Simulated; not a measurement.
Property card for AgI

AgI:
```cif
data_Ag4I4
_chemical_formula_sum 'Ag4 I4'
_space_group_name_H-M_alt 'Fm-3m'
_space_group_IT_number 225
_space_group_name_Hall '-F 4 2 3'
_cell_length_a 5.90007
_cell_length_b 5.90007
_cell_length_c 5.90007
_cell_angle_alpha 90.000
_cell_angle_beta 90.000
_cell_angle_gamma 90.000
loop_
_atom_site_label
_atom_site_type_symbol
_atom_site_symmetry_multiplicity
_atom_site_Wyckoff_symbol
_atom_site_fract_x
_atom_site_fract_y
_atom_site_fract_z
_atom_site_occupancy
Ag1 Ag 4 a 0.00000 0.00000 0.00000 1
I1 I 4 b 0.50000 0.50000 0.50000 1
```
(The calculation used a cell of 2 atoms; values per cell refer to that cell.)

Space group Fm-3m (No. 225), rock salt; conventional cell a = b = c = 5.900 Å, α = β = γ = 90.00°.

Method: LDA in a plane-wave PAW code. Structure relaxed to zero pressure with the same functional. Other levels are named where they apply.

**Cell and energy**

```json
{
 "volume_per_atom": "25.67 Å³",
 "density": "7.59 g/cm³",
 "Formation energy from the elements (no fitted shifts)": "-11 kJ/mol-atom"
}
```

**Electronic structure**

```json
{
  "band_gap": "0.16 eV (indirect)",
  "valence_band_maximum": "at L",
  "conduction_band_minimum": "at X (3 equivalent valleys)",
  "smallest_direct_gap_on_the_standard_path": "2.54 eV",
  "electron_effective_mass": "0.20, 0.20, 0.45 mₑ (principal values)"
}
```

**Mechanics**

```json
{
 "Bulk modulus (Birch–Murnaghan fit)": "55.8 GPa",
 "Pressure derivative B′": "5.3",
 "Elastic constants (relaxed ions, GPa)": "C11 = 89.4, C12 = 39.0, C44 = 12.4",
 "mechanical_stability": "stable (all eigenvalues of C positive)",
 "hill_bulk_and_shear_moduli": "55.8 and 16.5 GPa",
 "Young's modulus": "45.2 GPa",
 "Poisson's ratio": "0.37",
 "debye_temperature_from_the_elastic_constants": "168 K"
}
```

**Dielectric response**

```json
{
 "Electronic dielectric constant ε∞ (DFPT)": "8.75",
 "Static dielectric constant ε0 (ions relaxed, cell fixed)": "16.9",
 "Born charges (a third of the trace)": "Ag +1.66, I -1.66 e"
}
```

**Phonons**

```json
{
  "Highest zone-centre frequency (without LO–TO term)": "2.23 THz",
  "zone_centre_stability": "no imaginary mode at Γ",
  "dynamical_stability_on_the_path": "unstable, down to 43i cm⁻¹"
}
```

This is a known high-pressure phase of the composition, computed here at zero pressure and temperature. The LDA relaxation kept the symmetry of its start. The run is not spin-polarised. The references are the lowest solids computed at this level, not always the standard phases. Spin–orbit coupling is left out wherever it is not named.

Potentials: the earlier of the program's two PAW sets. The files were generated under PBE; for other functionals the program regenerates the frozen cores, and for LDA and PBEsol the local potential too.
